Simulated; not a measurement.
BaO in space group P6_3/mmc (No. 194; Ba on 2d, O on 2c) under volume change, the unnamed program at the HSE06 level (PAW), shape and atoms relaxed at each volume.

```tsv
V (Å³/atom)	E − E(relaxed) (meV/atom)	P (GPa)	gap on the k-mesh (eV)
22.448	45.0	7.05	3.54
23.188	19.0	4.32	3.54
23.928	4.5	1.99	3.52
24.668	0.0	0.00	3.51
25.409	4.0	-1.69	3.49
26.149	15.2	-3.13	3.46
26.889	32.6	-4.36	3.43
```

**Question.** What does a third-order Birch–Murnaghan fit give for V₀, B₀ and B′?

**Answer.** V₀ = 24.67 Å³/atom, B₀ = 60.9 GPa, B′ = 4.3.

**Question.** How does the gap respond to pressure near equilibrium?

**Answer.** dE_g/d ln V ≈ -0.6 eV, so dE_g/dP = −(dE_g/d ln V)/B₀ ≈ 10 meV/GPa (for the gap sampled on this mesh).

The first step of the workflow began from a Materials Project structure, measured or hypothetical; the Crystallography Open Database copy checked does not list it. It is not the phase usual at ambient conditions (space group No. 225). The HSE06 relaxation kept the symmetry of its start; whether a distortion lowers the energy is not shown. Scalar-relativistic: spin–orbit coupling is off unless named, which matters more the heavier the elements.

Potentials: the later of the program's two PAW sets.
